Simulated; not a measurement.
ZnSnN2:
```yaml
crystal:
  lattice:
    - [1.57908, 0.91168, 5.13093]
    - [-1.57908, 0.91168, 5.13093]
    - [0.00000, -1.82336, 5.13093]
  atoms:
    - { symbol: Sn, position: [0.00000, 0.00000, 0.00000] }
    - { symbol: Zn, position: [0.50000, 0.50000, 0.50000] }
    - { symbol: N, position: [0.25337, 0.25337, 0.25337] }
    - { symbol: N, position: [0.74663, 0.74663, 0.74663] }
```

Relaxed with r²SCAN+D4. Special points in fractions of this cell's reciprocal vectors: Γ (0.000, 0.000, 0.000); T (0.500, 0.500, 0.500); H2 (0.812, 0.188, 0.500); H0 (0.500, -0.188, 0.188); L (0.500, 0.000, 0.000); S0 (0.344, -0.344, 0.000); S2 (0.656, 0.000, 0.344); F (0.500, 0.000, 0.500).

Q: List the band energies nearest the valence-band maximum at these points for the unnamed program at the r²SCAN+D4 level (PAW).

A: In eV from the valence-band maximum; about four levels below and three above (degenerate sets whole), none deeper than 8.9 eV; points with the same levels are listed once.

```
k                           below                above
--  -----------------------------  -------------------
Γ   -1.06 -1.06 -0.86 -0.19 -0.19  1.27 4.05 9.05 9.05
T         -0.67 -0.67 -0.62 -0.62       3.73 4.41 8.53
H2        -4.20 -3.59 -1.54 -1.49       4.59 5.18 7.93
L         -2.71 -2.67 -2.19 -1.39       3.70 4.87 7.70
S0        -4.78 -3.42 -1.77 -1.38       4.42 5.85 7.52
F         -3.27 -2.95 -0.12 -0.04       1.33 4.27 8.25
```

Space group R-3m. The cell is a constructed one: a structure type filled with these elements; neither database checked (COD, Materials Project) lists it. Whether it is the stable phase at ambient conditions was not checked. The cell was relaxed with r²SCAN+D4 under the symmetry of its start; its stability against distortions is not shown here. Spin–orbit coupling is left out wherever it is not named.

Potentials: the earlier of the program's two PAW sets. The files were generated under PBE; for other functionals the program regenerates the frozen cores, and for LDA and PBEsol the local potential too.
